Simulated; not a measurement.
BaF2 (fluorite, Fm-3m) at seven volumes, PBE in a plane-wave PAW code, scaled uniformly. One row is withheld.

| V (Å³/atom) | P (GPa) | gap on the k-mesh (eV) |
|---|---|---|
| 18.481 | ? | ? |
| 19.090 | 3.87 | 7.01 |
| 19.700 | 1.77 | 6.87 |
| 20.309 | 0.00 | 6.73 |
| 20.918 | -1.48 | 6.60 |
| 21.527 | -2.74 | 6.47 |
| 22.137 | -3.79 | 6.35 |

Question: Fit the shown pressures and predict the withheld one.

Answer: P = (3/2)B₀(x^(7/2) − x^(5/2))[1 + (3/4)(B′ − 4)(x − 1)] with x = (V₀/V)^(2/3). Least squares on the six rows gives V₀ = 20.310 Å³/atom, B₀ = 53.9 GPa, B′ = 4.73. At V = 18.481, x = 1.0649 and P = 6.36 GPa. The run itself gave 6.37 GPa.

Question: Do the same for the gap.

Answer: A parabola in y = ln(V/V₀) gives E_g = 6.73 + (-4.5)y + (1)y² eV; at y = -0.0944 that is 7.16 eV. The run gave 7.15 eV.

The PBE relaxation kept the symmetry of its start. Spin–orbit coupling is left out wherever it is not named.

Potentials: the later of the program's two PAW sets.
